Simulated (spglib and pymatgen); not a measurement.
Total pair distribution g(r) of the ideal crystal, all pairs weighted alike, broadened by a Gaussian of σ = 0.08 Å:

(r (Å), g(r)): (2.5, 0.00); (2.6, 0.05); (2.7, 0.56); (2.8, 1.47); (2.9, 1.05); (3.0, 2.51); (3.1, 4.86); (3.2, 2.05); (3.3, 0.18); (3.4, 0.00); (3.5, 0.00); (3.6, 0.00); (3.7, 0.03); (3.8, 0.48); (3.9, 2.04); (4.0, 2.65); (4.1, 2.59); (4.2, 2.74); (4.3, 2.60); (4.4, 1.81); (4.5, 1.03); (4.6, 0.19); (4.7, 0.01); (4.8, 0.00); (4.9, 0.01); (5.0, 0.17); (5.1, 0.85); (5.2, 1.31); (5.3, 0.90); (5.4, 0.20); (5.5, 0.01); (5.6, 0.01); (5.7, 0.22); (5.8, 1.07); (5.9, 2.15); (6.0, 1.66)

Pick the candidate that matches the pair distribution.
A. PbI2, P-3m1 (No. 164), a = b = 4.6127 Å, c = 7.2570 Å, α = β = 90.00°, γ = 120.00°
B. SnSe, Fm-3m (No. 225), a = b = c = 6.0209 Å, α = β = γ = 90.00°
C. PtSe2, P-3m1 (No. 164), a = b = 3.7173 Å, c = 5.8201 Å, α = β = 90.00°, γ = 120.00°
D. PbSe, Cmcm (No. 63), a = 4.3098 Å, b = 12.2679 Å, c = 4.4505 Å, α = β = γ = 90.00°

D, PbSe, Cmcm (No. 63), a = 4.3098 Å, b = 12.2679 Å, c = 4.4505 Å, α = β = γ = 90.00°

Other candidates: PtSe2, DFT-relaxed, Materials Project mp-1115; SnSe, DFT-relaxed, Materials Project mp-2693; PbI2, DFT-relaxed, Materials Project mp-22893.

Structure: Materials Project mp-1063670, relaxed with DFT. Analysis: spglib and pymatgen, 0.01 Å.
